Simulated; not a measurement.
SnSe:
```xyz
2
Lattice="0.0000 3.3323 3.3323 3.3323 0.0000 3.3323 3.3323 3.3323 0.0000" Properties=species:S:1:pos:R:3 pbc="T T T"
Se     1.6662     1.6662     1.6662
Sn     0.0000     0.0000     0.0000
```

Relaxed with PBEsol.

Problem. Decompose the optical modes at the zone centre into irreducible representations, and say which are infrared and Raman allowed.

Solution. Point group -43m: Γ_opt = T2. Infrared: T2. Raman: T2.

Problem. Assign frequencies (DFPT, DFT-PBEsol with PAW potentials).

Solution. T2 118 cm⁻¹.

Space group F-43m (zinc blende). The start of the workflow was typed in or built on a structure type; neither database checked (COD, Materials Project) lists it. It is not the phase usual at ambient conditions (space group No. 62). Symmetry was held in the PBEsol relaxation. At this level the phase is mechanically unstable. As this level gives no gap, phonon frequencies hold no LO–TO term and depend on the k-mesh and smearing (Fermi–Dirac, 0.1 eV here). Scalar-relativistic: spin–orbit coupling is off unless named, which matters more the heavier the elements.

Potentials: the earlier of the program's two PAW sets. The files were generated under PBE; for other functionals the program regenerates the frozen cores, and for LDA and PBEsol the local potential too.
